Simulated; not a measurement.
MgS (rock salt, space group No. 225), PBE (plane waves, PAW): ε∞ = 5.41, cell volume 35.76 Å³. Infrared-active transverse modes:

| ω_TO (cm⁻¹) | oscillator strength S_xx (e²/amu) |
|---|---|
| 223.7 | 0.3980 |

Q: Compute the static dielectric constant.

A: Each mode adds (4.921e7/V) S/ω²: 10.94. So ε0 = 16.4.

Q: What LO frequency does the Lyddane–Sachs–Teller relation give?

A: ω_LO = ω_TO √(ε0/ε∞) = 389 cm⁻¹.

Space group Fm-3m (rock salt). The PBE relaxation kept the symmetry of its start; phonons on a q-mesh show no instability. The volume moved by -28 % from the start of the relaxation.

Potentials: the later of the program's two PAW sets.
